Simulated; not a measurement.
Crystals of one structure type (anti-perovskite), relaxed and computed with DFT-PBE with PAW potentials.

```json
[
 {"crystal": "ScNi3N", "a (Å)": "3.871", "ΔH_f (eV/atom)": "-0.29", "spin order, net moment (μB/atom)": "moments vanished", "B₀ by P(V) fit (GPa)": "180"},
 {"crystal": "AlPd3N", "a (Å)": "4.131", "ΔH_f (eV/atom)": "0.04", "spin order, net moment (μB/atom)": "not spin-polarised", "B₀ by P(V) fit (GPa)": "168"},
 {"crystal": "ScRh3N", "a (Å)": "4.099", "ΔH_f (eV/atom)": "-0.35", "spin order, net moment (μB/atom)": "moments vanished", "B₀ by P(V) fit (GPa)": "206"},
 {"crystal": "ScPd3C", "a (Å)": "4.202", "ΔH_f (eV/atom)": "-0.19", "spin order, net moment (μB/atom)": "not spin-polarised", "B₀ by P(V) fit (GPa)": "166"},
 {"crystal": "ScPd3N", "a (Å)": "4.203", "ΔH_f (eV/atom)": "-0.20", "spin order, net moment (μB/atom)": "not spin-polarised", "B₀ by P(V) fit (GPa)": "159"}
]
```

Typed or built starts, not in the databases checked: ScNi3N, anti-perovskite; AlPd3N, anti-perovskite; ScRh3N, anti-perovskite; ScPd3C, anti-perovskite; ScPd3N, anti-perovskite. Began spin-polarised and lost the moments: ScNi3N, anti-perovskite; ScRh3N, anti-perovskite. All cells were relaxed under the symmetry of their starts (and spin orders); stability against distortions was not tested throughout. Named crystals with no word on spin ran without spin polarisation. Scalar-relativistic: spin–orbit coupling is off unless named, which matters more the heavier the elements.

Potentials: the earlier of the program's two PAW sets.

Formation energies count from the lowest solids of the elements computed at the same level, not from gases.
